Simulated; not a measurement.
A starting guess for MgTiNO:

```
CELL_PARAMETERS angstrom
      2.98894     0.00000     0.00000
      0.00000     2.98894     0.00000
      0.00000     0.00000     4.22700
ATOMIC_POSITIONS crystal
  Ti 0.00000 0.00000 0.00000
  N  0.50000 0.50000 0.00000
  Mg 0.50000 0.50000 0.50337
  O  0.00000 0.00000 0.50337
```

Spin-polarised; directions of the starting spins, atom by atom: ↑ 0 0 0.

Q: What pressure and largest force component does the unnamed program at the PBEsol level (PAW) find here?

A: -1.0 GPa and 0.17 eV/Å.

Q: Cell and atoms are relaxed under the start's symmetry. What changes?

A: The volume shrinks by 0.3 % and the energy changes by -7 meV/atom; space group P4/mmm (from P4mm). Structure at the end of this first relaxation, on a coarse k-mesh:
```
CELL_PARAMETERS angstrom
      2.95280     0.00000     0.00000
      0.00000     2.95280     0.00000
      0.00000     0.00000     4.31931
ATOMIC_POSITIONS crystal
  Ti 0.00000 0.00000 0.00168
  N  0.50000 0.50000 0.00169
  Mg 0.50000 0.50000 0.50168
  O  0.00000 0.00000 0.50169
```

The start of the workflow was typed in or built on a structure type; neither database checked (COD, Materials Project) lists it. Whether it is the stable phase at ambient conditions was not checked. Symmetry was held in the PBEsol relaxation; its stability against distortions is not shown here. The workflow began spin-polarised and lost its moments.

Potentials: the later of the program's two PAW sets.
